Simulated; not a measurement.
Input file for the program:

Input:
```yaml
crystal:
  lattice:
    - [-1.6237973454, 1.6237973454, 1.6237973454]
    - [1.6237973454, -1.6237973454, 1.6237973454]
    - [1.6237973454, 1.6237973454, -1.6237973454]
  atoms:
    - { symbol: Nb, position: [0.0, 0.0, 0.0] }
kpoints:
  mp_grid: { grid: [18, 18, 18] }
  band_path:
    path:
      - [[0.0, 0.0, 0.0], [0.5, -0.5, 0.5], [0.0, 0.0, 0.5], [0.0, 0.0, 0.0], [0.25, 0.25, 0.25], [0.5, -0.5, 0.5]]  # Γ-H-N-Γ-P-H
      - [[0.25, 0.25, 0.25], [0.0, 0.0, 0.5]]  # P-N
    npoints: 18
basis: { xc_grid: 2 }
hamiltonian:
  xc: lda
  pseudopotentials: { paw: { folder: ./paw }, kind: paw }
scf:
  n_extra_bands: 8
  convergence: { dr2_threshold: 0.0000000001 }
  occupations: { method: gaussian, width: 0.1 }
checkpoint: { write: metal.run }
output:
  forces: true
  stress: true
  eigenvalues: true
  cutoff_correction: 700 eV
  dos:
    e_range: [-15.0, 12.0]
    de: 0.05
    nscf_kmesh: { grid: [27, 27, 27] }
    projected: { site_lists: { cell: [Nb] } }
```

Output (shortened):

```
Pseudopotential: Nb, paw, valence charge 13
Functional definition: SPW92
Crystal: 1 atoms, lattice volume = 17.126 Å³
Basis set: ecut = 420 eV, 321 PW (Γ), exchange–correlation on 40×40×40 points (8 copies of the dense FFT grid, shifted against one another)
Bands: 15, of which v1, the nominal top of the filled ones, is band 7 counted from 1 (6 counted from 0)
Symmetry: 48 space group operations
Space group: Im-3m (ITA 229), of the structure as read, at distance tolerance 2.6e-5 Å
k-points: 195 of 5832
SCF iter   1: F=—  HF=-4443.098495 eV  |F-HF|=—  |Δ(HF+E_count)|=         —  Δρ=7.98e-2  dr2=1.13e0  ethr=3.10e-3  ⟨swp⟩=5.1  Hψ=15119  notcnv=0  defer=21
preconditioner: auto → none
SCF iter   2: F=—  HF=-4442.640507 eV  |F-HF|=—  |Δ(HF+E_count)|=   4.58e-1  Δρ=2.65e-2  dr2=4.95e-2  ethr=3.10e-3  ⟨swp⟩=2.9  Hψ=6760  notcnv=0  defer=482
SCF iter   3: F=—  HF=-4442.627302 eV  |F-HF|=—  |Δ(HF+E_count)|=   1.32e-2  Δρ=9.28e-3  dr2=5.16e-3  ethr=3.80e-4  ⟨swp⟩=1.0  Hψ=2446  notcnv=0  defer=482
SCF iter   4: F=—  HF=-4442.626162 eV  |F-HF|=—  |Δ(HF+E_count)|=   1.14e-3  Δρ=3.13e-4  dr2=5.12e-6  ethr=3.97e-5  ⟨swp⟩=1.5  Hψ=2841  notcnv=0  defer=482
SCF iter   5: F=—  HF=-4442.626173 eV  |F-HF|=—  |Δ(HF+E_count)|=   1.09e-5  Δρ=5.60e-5  dr2=1.81e-7  ethr=3.94e-8  ⟨swp⟩=2.1  Hψ=3358  notcnv=0  defer=482
SCF iter   6: F=—  HF=-4442.626173 eV  |F-HF|=—  |Δ(HF+E_count)|=   1.83e-7  Δρ=4.68e-6  dr2=1.51e-9  ethr=1.39e-9  ⟨swp⟩=2.4  Hψ=3325  notcnv=0  defer=482
SCF iter   7: F=-4442.626173 eV  HF=-4442.626173 eV  |F-HF|=1.82e-12  |Δ(HF+E_count)|=  7.49e-10  Δρ=1.99e-7  dr2=2.69e-12  ethr=1.00e-12  ⟨swp⟩=8.9  Hψ=12422  notcnv=0
SCF 1 converged in 7 iterations: F = -4442.626173 eV  dr2 = 2.69e-12
NSCF: frozen V_eff on 110 k-points
NSCF: frozen V_eff on 560 k-points
SCF converged after 7 iterations
Free energy (F): -4442.626173 eV
Harris-Foulkes:  -4442.626173 eV  (|F-HF|=1.82e-12)
Internal energy: -4442.618522 eV  (E = F + TS)
E sigma→0 (E₀):  -4442.622348 eV
Entropy (-TS):   -0.007651 eV (-7.651 meV/atom)
Estimated correction to a cutoff of 700 eV: -0.000132 eV
Fermi energy:    18.576245 eV
--- Per-component energies (eV) ---
  E_band       = -56.029316
  E_kinetic    = 375.833698
  E_local      = -622.454906  (includes V_loc(G=0)·N_el)
  E_nonlocal   = 99.766041
  E_hartree    = 206.813495
  E_xc         = -165.481739
  E_vxc        = -201.362346  (∫ρ·V_xc dr)
  E_paw        = -2974.016262  (= ΣΔE_a)
  E_vpaw       = -121.438799  (= ΣTr[D̂ρ^β])
  E_aug_tail   = 0.000040  (compensation charges beyond the density's cutoff)
  E_ewald      = -1363.504582
  E_core_change = 0.425694  (= ΣΔE_core)
  E_smearing   = -0.007651  (= −TS)
  E_closure    =  0.000000  (closes the sum)
  Σ components = -4442.626173   (vs F -4442.626173, Δ=0.00e0)
  [band-id]    e_kinetic+e_local+e_nonlocal+2·e_hartree+e_vxc+e_vpaw+e_augmentation_tail = -56.029282   (vs E_band -56.029316, Δ=3.45e-5)
--- Forces (eV/Å), atoms counted from 1 ---
  atom   1  Nb     0.00000000     0.00000000     0.00000000
  max |Σ_I F_I| component: 0.0 eV/Å
--- Stress (GPa, compression-positive) ---
       -0.000019       0.000000       0.000000
        0.000000      -0.000019       0.000000
        0.000000       0.000000      -0.000019
  P = ⅓ Tr σ =  0.0000 GPa ( 0.000 kbar)
--- Band table (eV; the first three rows and the last of 195) ---
  k-point 0: bands = ["-35.5805", "-10.8122", "-10.8122", "-10.8122", "12.5779", "18.9016", "18.9016", "18.9016", "21.9750", "21.9750", "32.8761", "32.8761", "32.8761", "44.5066", "44.5066"]
  k-point 1: bands = ["-35.5715", "-10.8648", "-10.8280", "-10.8127", "12.7141", "18.8163", "18.8828", "19.0329", "21.8386", "21.9745", "32.9920", "33.1085", "33.2037", "43.2467", "44.0245"]
  k-point 2: bands = ["-35.5457", "-11.0146", "-10.8732", "-10.8141", "13.1023", "18.5810", "18.8023", "19.4215", "21.5499", "21.9804", "33.2832", "33.7834", "34.0373", "41.4977", "42.9461"]
  k-point 194: bands = ["-35.0641", "-11.9000", "-11.9000", "-11.9000", "14.5408", "14.5408", "24.5525", "24.5525", "24.5525", "28.0742", "28.0742", "28.0742", "38.0197", "40.3327", "40.3327"]
```

Cost: very roughly 8 core-seconds on shared cores.

The LDA relaxation kept the symmetry of its start. No spin polarisation was allowed. Scalar-relativistic: spin–orbit coupling is off unless named, which matters more the heavier the elements.

Potentials: the earlier of the program's two PAW sets. The files were generated under PBE; for other functionals the program regenerates the frozen cores, and for LDA and PBEsol the local potential too.

The program is a plane-wave DFT code.
